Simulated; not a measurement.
**SnO2 with yttrium replacing Sn: gradients before and after relaxing the atoms**

Start: a supercell of SnO2 (rutile type, P4_2/mnm) built from a refined structure from the COD, with all atoms left at the host's positions.

Space group Pmmm (No. 47); a = 6.7005, b = 6.7005, c = 9.5595 Å.

```csv
site,Wyckoff,site symmetry,x,y,z
Y,1a,mmm,0.0000,0.0000,0.0000
Sn2,2q,mm2,0.0000,0.0000,0.3333
Sn4,1f,mmm,0.5000,0.5000,0.0000
Sn5,2t,mm2,0.5000,0.5000,0.3333
Sn7,2s,mm2,0.5000,0.0000,0.1667
Sn8,1d,mmm,0.5000,0.0000,0.5000
Sn10,2r,mm2,0.0000,0.5000,0.1667
Sn11,1g,mmm,0.0000,0.5000,0.5000
O13,2i,2mm,0.3071,0.0000,0.0000
O14,4w,.m.,0.3071,0.0000,0.3333
O16,2k,2mm,0.8071,0.5000,0.0000
O17,4x,.m.,0.8071,0.5000,0.3333
O19,4v,m..,0.5000,0.3071,0.1667
O20,2p,m2m,0.5000,0.3071,0.5000
O22,4u,m..,0.0000,0.8071,0.1667
O23,2n,m2m,0.0000,0.8071,0.5000
```

One atom of each set is listed.

Method: Kohn–Sham DFT, PBE, plane waves and PAW, scalar-relativistic, 420 eV cutoff, Γ-centred 3×3×2 k-points, Fermi–Dirac smearing 0.01 eV, cell charge -1.

The largest force at the start is 3.5 eV/Å. Relaxing the ions at fixed cell moves them by 0.137 Å at most (atom 22, O) and 0.050 Å rms.

```tsv
site	moved (Å)	first shell before	first shell after	V_zz before (10²¹ V/m²)	η before
Y	0.000	6 O at 2.05–2.06 Å	6 O at 2.11–2.19 Å	9.48	0.55
Sn2	0.015	6 O at 2.05–2.06 Å	6 O at 2.02–2.05 Å	-5.28	0.02
Sn4	0.000	6 O at 2.05–2.06 Å	6 O at 2.05–2.06 Å	5.76	0.90
Sn5	0.006	6 O at 2.05–2.06 Å	6 O at 2.03–2.06 Å	5.54	0.98
Sn8	0.000	6 O at 2.05–2.06 Å	6 O at 2.04–2.05 Å	-6.12	0.58
Sn10	0.031	6 O at 2.05–2.06 Å	6 O at 1.99–2.08 Å	7.83	0.14
Sn11	0.000	6 O at 2.05–2.06 Å	6 O at 2.05 Å	-5.65	0.80
O13	0.050	2 Sn at 2.05 Å, 1 Y at 2.06 Å	2 Sn at 2.01 Å, 1 Y at 2.11 Å	8.66	0.56
O16	0.006	3 Sn at 2.05–2.06 Å	3 Sn at 2.05–2.08 Å	-10.47	0.16
O22	0.137	2 Sn at 2.05–2.06 Å, 1 Y at 2.05 Å	2 Sn at 1.99–2.02 Å, 1 Y at 2.19 Å	8.99	0.51
```

(1) What are V_zz and η after the relaxation?

Answers

(1) 

| site | V_zz after | η after | change of V_zz |
| --- | --- | --- | --- |
| Y | 11.38 | 0.58 | +1.90 |
| Sn2 | -3.62 | 0.78 | +1.66 |
| Sn4 | 6.24 | 0.54 | +0.48 |
| Sn5 | 6.44 | 0.15 | +0.90 |
| Sn8 | 5.47 | 0.88 | – |
| Sn10 | 10.15 | 0.98 | +2.32 |
| Sn11 | -3.96 | 0.95 | +1.69 |
| O13 | 8.69 | 0.43 | +0.03 |
| O16 | -10.14 | 0.17 | +0.33 |
| O22 | 9.78 | 0.43 | +0.79 |

The largest change of V_zz along a kept axis is on Sn10, from 7.83 to 10.15. The whole tensor moves most on Y, by 6.87 along its most changed direction. In per cent, |V_zz| changes by +20 on Y, -31 to +30 on Sn, -3 to +9 on O (all sites that start above 0.5, bar those whose gradient vanishes or changes sign or whose main axis turns by over 40°). Where |V_zz| stays above 0.1 and the axes keep their order, η moves most on Sn10, from 0.14 to 0.98. On Y V_xx and V_yy change places (or their axes turn by over 50°), so the two values of η hide a larger change. On Sn8 the largest principal value lies along another axis in the second run, so the two V_zz can't be compared directly. The table leaves out 6 of the 16 sites, with |V_zz| up to 10.67; their tensors move by 0.71 at most along any direction. The statements above cover all sites. The host's own positions weren't relaxed first, so part of the change far from the defect can be the host's relaxation.

The defect repeats with the cell of 36 atoms, so it feels its images: sites between two images don't show the values beside a lone defect, and zeros or small values of η there can come from the images' arrangement. O and Sn carry a gradient in the pure host already, so the values there aren't the defect's effect alone. A uniform background compensates the cell's charge. Without spin–orbit coupling (the program notes it for Sn and Y) the gradients can shift by some per cent, and by up to a factor of two, as the program warns.
Before: The cell keeps the host's lattice, where the PBE pressure is 15 GPa (in a charged cell this depends on the convention for the mean potential). The neighbours have not yet relaxed around the defect (largest force 3.5 eV/Å), so the values at and beside it are those of a strained start, not of the defect in a real crystal.
After: The relaxation keeps the site symmetry mmm of the start, so the impurity can't leave its site; a start off the site could end lower. The cell keeps the host's lattice, where the PBE pressure is 14 GPa (in a charged cell this depends on the convention for the mean potential).

Of two timed runs behind this (inputs of 36 atoms), the shorter took 30 s of wall time and the longer 94 s, on one thread of AMD EPYC 9R45 (Zen 5). Launch command: `dft run input.yaml --threads 1 --pin off --max-ram 3072MiB --backend cpu --events-out ev --progress --plain --runs-dir out`. The machines were shared with other jobs. The program was a development build.
